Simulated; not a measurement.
Consider the following.

MgTe:
```
CELL_PARAMETERS angstrom
      0.00000     3.23256     3.23256
      3.23256     0.00000     3.23256
      3.23256     3.23256     0.00000
ATOMIC_POSITIONS crystal
  Te 0.75000 0.75000 0.75000
  Mg 0.00000 0.00000 0.00000
```

This is the r²SCAN-relaxed structure.

### Question
All from the unnamed program at the r²SCAN level (PAW), unless another level is named. Give the hole effective mass, band 1 of 3 at the edge.

### Answer
0.90 along [100], 8.1 along [110], 2.2 along [111] (mₑ).

### Question
Next, the band gap?

### Answer
3.11 eV (direct).

### Question
Next, the weight of the valence-edge state by species (Voronoi cells)?

### Answer
Te 82 %, Mg 18 %.

### Question
Give the valence-band maximum.

### Answer
at Γ.

### Question
What about the weight of the conduction-edge state by species (Voronoi cells)?

### Answer
Mg 63 %, Te 37 %.

Space group F-43m (zinc blende). The cell was relaxed with r²SCAN under the symmetry of its start. Spin–orbit coupling is left out wherever it is not named.

Potentials: the later of the program's two PAW sets.
